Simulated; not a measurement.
Input file for the unnamed code:

Unnamed-code input:
```yaml
crystal:
  lattice:
    - [5.6155285487, 0.0, 0.0]
    - [0.0, 5.6155285487, 0.0]
    - [0.0, 0.0, 5.6155285487]
  atoms:
    - { symbol: Cs, position: [0.5, 0.5, 0.5] }
    - { symbol: Pb, position: [0.0, 0.0, 0.0] }
    - { symbol: Cl, position: [0.0, 0.0, 0.5] }
    - { symbol: Cl, position: [0.5, 0.0, 0.0] }
    - { symbol: Cl, position: [0.0, 0.5, 0.0] }
kpoints:
  mp_grid: { grid: [5, 5, 5] }
  band_path:
    path:
      - [[0.0, 0.0, 0.0], [0.0, 0.5, 0.0], [0.5, 0.5, 0.0], [0.0, 0.0, 0.0], [0.5, 0.5, 0.5], [0.0, 0.5, 0.0]]  # Γ-X-M-Γ-R-X
      - [[0.5, 0.5, 0.5], [0.5, 0.5, 0.0]]  # R-M
      - [VBM, CBM]
    npoints: 18
basis: { xc_grid: 2 }
hamiltonian:
  xc: pbesol
  pseudopotentials: { kind: paw }
scf:
  n_extra_bands: 10
  convergence: { dr2_threshold: 0.0000000001 }
  occupations: { method: fixed }
checkpoint: { write: static.run }
output:
  forces: true
  stress: true
  eigenvalues: true
  cutoff_correction: 700 eV
  dos:
    e_range: [-15.0, 12.0]
    de: 0.05
    nscf_kmesh: { grid: [8, 8, 8] }
    projected: { site_lists: { cell: [Cl, Cs, Pb] } }
```

Output (shortened):

```
Pseudopotentials: kind: paw
Pseudopotential: Cs, paw, valence charge 9
Pseudopotential: Pb, paw, valence charge 14
Pseudopotential: Cl, paw, valence charge 7
Functional definition: PBEsol
Crystal: 5 atoms, lattice volume = 177.081 Å³
Basis set: ecut = 420 eV, 3431 PW (Γ), exchange–correlation on 80×80×80 points (8 copies of the dense FFT grid, shifted against one another)
Bands: 32, of which v1, the nominal top of the filled ones, is band 22 counted from 1 (21 counted from 0)
Symmetry: 48 space group operations
Space group: Pm-3m (ITA 221), of the structure as read, at distance tolerance 5.6e-5 Å
k-points: 10 of 125
PAW frozen core: Cs, regenerated for the run's functional, and the local potential with it
PAW frozen core: Pb, regenerated for the run's functional, and the local potential with it
PAW frozen core: Cl, regenerated for the run's functional, and the local potential with it
Initial wavefunctions: pseudopotential atomic-orbital guess
Eigensolver: davidson
Functional: x = pbesol(κ = 0.804, μ = 0.12345679012345678), c = pbesol(β = 0.046)
SCF iter   1: F=—  HF=-20530.641845 eV  |F-HF|=—  |Δ(HF+E_count)|=         —  Δρ=3.23e-3  dr2=2.89e-2  ethr=1.77e-3  ⟨swp⟩=5.1  Hψ=1352  notcnv=0  defer=57
all-band conjugate gradients solve this SCF's bands
preconditioner: auto → Resta (q_TF=auto, 2.163 Å⁻¹)
SCF iter   2: F=—  HF=-20530.632761 eV  |F-HF|=—  |Δ(HF+E_count)|=   9.08e-3  Δρ=1.03e-3  dr2=2.14e-3  ethr=6.56e-5  ⟨swp⟩=2.0  Hψ=519  notcnv=0  defer=78
SCF iter   3: F=—  HF=-20530.632458 eV  |F-HF|=—  |Δ(HF+E_count)|=   3.03e-4  Δρ=3.59e-4  dr2=1.67e-4  ethr=4.86e-6  ⟨swp⟩=2.1  Hψ=518  notcnv=0  defer=78
SCF iter   4: F=—  HF=-20530.632525 eV  |F-HF|=—  |Δ(HF+E_count)|=   6.70e-5  Δρ=6.79e-5  dr2=9.49e-6  ethr=3.80e-7  ⟨swp⟩=2.4  Hψ=516  notcnv=0  defer=78
SCF iter   5: F=—  HF=-20530.632525 eV  |F-HF|=—  |Δ(HF+E_count)|=   9.96e-8  Δρ=1.50e-5  dr2=3.51e-7  ethr=2.16e-8  ⟨swp⟩=2.0  Hψ=453  notcnv=0  defer=32
SCF iter   6: F=—  HF=-20530.632527 eV  |F-HF|=—  |Δ(HF+E_count)|=   1.68e-6  Δρ=1.85e-6  dr2=6.84e-9  ethr=7.99e-10  ⟨swp⟩=2.0  Hψ=526  notcnv=0  defer=22
SCF iter   7: F=—  HF=-20530.632527 eV  |F-HF|=—  |Δ(HF+E_count)|=   8.27e-9  Δρ=3.85e-7  dr2=2.89e-10  ethr=1.56e-11  ⟨swp⟩=2.0  Hψ=515  notcnv=0  defer=22
SCF iter   8: F=-20530.632527 eV  HF=-20530.632527 eV  |F-HF|=1.46e-11  |Δ(HF+E_count)|=  1.20e-10  Δρ=6.65e-8  dr2=1.31e-11  ethr=1.00e-12  ⟨swp⟩=13.2  Hψ=2111  notcnv=0
SCF 1 converged in 8 iterations: F = -20530.632527 eV  dr2 = 1.31e-11
NSCF: frozen V_eff on 20 k-points
NSCF: frozen V_eff on 20 k-points
NSCF: frozen V_eff on 15 k-points
NSCF: frozen V_eff on 3 k-points
NSCF: frozen V_eff on 3 k-points
NSCF: frozen V_eff on 3 k-points
NSCF: frozen V_eff on 3 k-points
NSCF: frozen V_eff on 3 k-points
NSCF: frozen V_eff on 129 k-points
NSCF: frozen V_eff on 35 k-points
SCF converged after 8 iterations
Free energy (F): -20530.632527 eV
Harris-Foulkes:  -20530.632527 eV  (|F-HF|=1.46e-11)
Internal energy: -20530.632527 eV  (E = F + TS)
E sigma→0 (E₀):  -20530.632527 eV
Estimated correction to a cutoff of 700 eV: -0.001537 eV
Fermi energy:    3.319748 eV
--- Per-component energies (eV) ---
  E_band       = -239.762600
  E_kinetic    = 911.223561
  E_local      = -2676.037700  (includes V_loc(G=0)·N_el)
  E_nonlocal   = 470.225638
  E_hartree    = 1010.799548
  E_xc         = -710.312772
  E_vxc        = -623.476079  (∫ρ·V_xc dr)
  E_paw        = -17161.236033  (= ΣΔE_a)
  E_vpaw       = -343.297579  (= ΣTr[D̂ρ^β])
  E_aug_tail   = 0.000328  (compensation charges beyond the density's cutoff)
  E_ewald      = -2375.736670
  E_core_change = 0.441573  (= ΣΔE_core)
  E_smearing   =  0.000000  (= −TS)
  E_closure    =  0.000000  (closes the sum)
  Σ components = -20530.632527   (vs F -20530.632527, Δ=0.00e0)
  [band-id]    e_kinetic+e_local+e_nonlocal+2·e_hartree+e_vxc+e_vpaw+e_augmentation_tail = -239.762735   (vs E_band -239.762600, Δ=-1.35e-4)
--- Forces (eV/Å), atoms counted from 1 ---
  atom   1  Cs     0.00000000     0.00000000     0.00000000
  atom   2  Pb     0.00000000     0.00000000     0.00000000
  atom   3  Cl     0.00000000     0.00000000     0.00000000
  atom   4  Cl     0.00000000     0.00000000     0.00000000
  atom   5  Cl     0.00000000     0.00000000     0.00000000
  max |Σ_I F_I| component: 0.0 eV/Å
--- Stress (GPa, compression-positive) ---
       -0.000027       0.000000       0.000000
        0.000000      -0.000027       0.000000
        0.000000       0.000000      -0.000027
  P = ⅓ Tr σ =  0.0000 GPa ( 0.000 kbar)
  The stress holds the Pulay correction. Without it, at fixed plane waves, as pw.x and ABINIT print it: P = -0.0047 GPa
  The stress includes an estimate of the error left by incomplete SCF convergence (largest component 0.0000 GPa).
--- Band table (eV; the first three rows and the last of 10) ---
  k-point 0: bands = ["-17.3819", "-12.8204", "-12.8204", "-12.5730", "-12.5730", "-12.5730", "-11.1685", "-10.2884", "-10.2884", "-4.1620", "-4.1620", "-4.1620", "-2.7293", "-0.7325", "-0.7325", "-0.7325", "1.3356", "1.3356", "1.3356", "1.4416", "1.4416", "1.4416", "7.1697", "8.1742", "8.1742", "9.0612", "9.0612", "9.0612", "10.0268", "10.0268", "10.0268", "12.1541"]
  k-point 1: bands = ["-17.3811", "-12.8203", "-12.7853", "-12.5735", "-12.5735", "-12.5729", "-11.1195", "-10.3994", "-10.2877", "-4.1568", "-4.1544", "-4.1544", "-3.1774", "-0.7076", "-0.7076", "0.0357", "1.2942", "1.3005", "1.3005", "1.4035", "1.4035", "1.4668", "7.5291", "8.4291", "8.4488", "9.0332", "9.1583", "9.1583", "9.1972", "10.0976", "10.0976", "11.6007"]
  k-point 2: bands = ["-17.3799", "-12.8201", "-12.7266", "-12.5743", "-12.5743", "-12.5729", "-10.9684", "-10.6532", "-10.2865", "-4.1483", "-4.1419", "-4.1419", "-3.6203", "-0.6656", "-0.6656", "0.7137", "1.2296", "1.2434", "1.2434", "1.3419", "1.3419", "2.0405", "7.1764", "8.4155", "8.9863", "9.1759", "9.1857", "9.1857", "9.5298", "10.6339", "10.6339", "10.8137"]
  k-point 9: bands = ["-17.3768", "-12.6644", "-12.6644", "-12.5757", "-12.5757", "-12.5757", "-10.7833", "-10.6909", "-10.6909", "-4.9733", "-4.2061", "-4.2061", "-4.1932", "0.7144", "0.7802", "0.7802", "0.9830", "0.9830", "1.6876", "1.6876", "1.7224", "3.3197", "6.1868", "6.1868", "6.3619", "9.0483", "9.5794", "9.5794", "9.5809", "10.5092", "10.5092", "11.6724"]
  band table: 32 of 32 bands, residual norms ≤ 1.0e-3 eV
```

Cost: about 40 core-seconds (a rough figure) on shared cores.

This is a known high-temperature phase of the composition, computed here at zero pressure and temperature. Symmetry was held in the PBEsol relaxation; of distortions, only those at the zone centre were tested, and some modes there are weakly imaginary. Scalar-relativistic: spin–orbit coupling is off unless named, which matters more the heavier the elements.

Potentials: the later of the program's two PAW sets.

The unnamed code is a plane-wave DFT program.
